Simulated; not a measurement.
MgSe (rock salt, Fm-3m), plane-wave PAW r²SCAN: ε∞ = 5.76, cell volume 40.96 Å³. Infrared-active transverse modes:

| ω_TO (cm⁻¹) | oscillator strength S_xx (e²/amu) |
|---|---|
| 182.5 | 0.3148 |

Problem. Compute the static dielectric constant.

Solution. Each mode adds (4.921e7/V) S/ω²: 11.35. So ε0 = 17.1.

Problem. What LO frequency does the Lyddane–Sachs–Teller relation give?

Solution. ω_LO = ω_TO √(ε0/ε∞) = 315 cm⁻¹.

Symmetry was held in the r²SCAN relaxation; phonons on a q-mesh show no instability. The volume moved by -30 % from the start of the relaxation. Scalar-relativistic: spin–orbit coupling is off unless named, which matters more the heavier the elements.

Potentials: the later of the program's two PAW sets.
